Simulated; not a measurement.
MgZn3O4 in space group P6_3mc (No. 186; Mg on 2b, O on 2b, Zn on 6c, O on 6c) at seven volumes, plane-wave PAW PBE, shape and atoms relaxed at each. One row is withheld.

| V (Å³/atom) | P (GPa) | gap on the k-mesh (eV) |
|---|---|---|
| 11.187 | 14.47 | 1.61 |
| 11.556 | 8.86 | 1.53 |
| 11.924 | 4.07 | 1.46 |
| 12.293 | 0.00 | 1.39 |
| 12.662 | ? | ? |
| 13.031 | -6.43 | 1.26 |
| 13.400 | -8.96 | 1.19 |

Task: Fit the shown pressures and predict the withheld one.

Result: Third-order Birch–Murnaghan: P = (3/2)B₀(x^(7/2) − x^(5/2))[1 + (3/4)(B′ − 4)(x − 1)] with x = (V₀/V)^(2/3). Least squares on the six rows gives V₀ = 12.293 Å³/atom, B₀ = 125.1 GPa, B′ = 4.32. At V = 12.662, x = 0.9805 and P = -3.47 GPa. The run itself gave -3.47 GPa.

Task: Do the same for the gap.

Result: A parabola in y = ln(V/V₀) gives E_g = 1.39 + (-2.3)y + (0)y² eV; at y = 0.0296 that is 1.32 eV. The run gave 1.32 eV.

The start of the workflow was typed in or built on a structure type; neither database checked (COD, Materials Project) lists it. Whether it is the stable phase at ambient conditions was not checked. The PBE relaxation kept the symmetry of its start; its stability against distortions is not shown here.

Potentials: the earlier of the program's two PAW sets.
